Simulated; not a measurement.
GeO2 in space group P3_221 (No. 154; Ge on 3a, O on 6c) at seven volumes, plane-wave PAW HSE06, shape and atoms relaxed at each. One row is withheld.

| V (Å³/atom) | P (GPa) | gap on the k-mesh (eV) |
|---|---|---|
| 12.798 | 4.14 | 5.63 |
| 13.220 | 2.61 | 5.59 |
| 13.642 | 1.23 | 5.54 |
| 14.064 | 0.02 | 5.49 |
| 14.486 | -1.05 | 5.43 |
| 14.908 | -1.96 | 5.36 |
| 15.330 | ? | ? |

Q: Fit the shown pressures and predict the withheld one.

A: P = (3/2)B₀(x^(7/2) − x^(5/2))[1 + (3/4)(B′ − 4)(x − 1)] with x = (V₀/V)^(2/3). Least squares on the six rows gives V₀ = 14.073 Å³/atom, B₀ = 37.6 GPa, B′ = 3.21. At V = 15.330, x = 0.9446 and P = -2.80 GPa. The run itself gave -2.82 GPa.

Q: Do the same for the gap.

A: A parabola in y = ln(V/V₀) gives E_g = 5.49 + (-1.9)y + (-5)y² eV; at y = 0.0856 that is 5.29 eV. The run gave 5.28 eV.

The HSE06 relaxation kept the symmetry of its start. Spin–orbit coupling is left out wherever it is not named.

Potentials: the later of the program's two PAW sets.
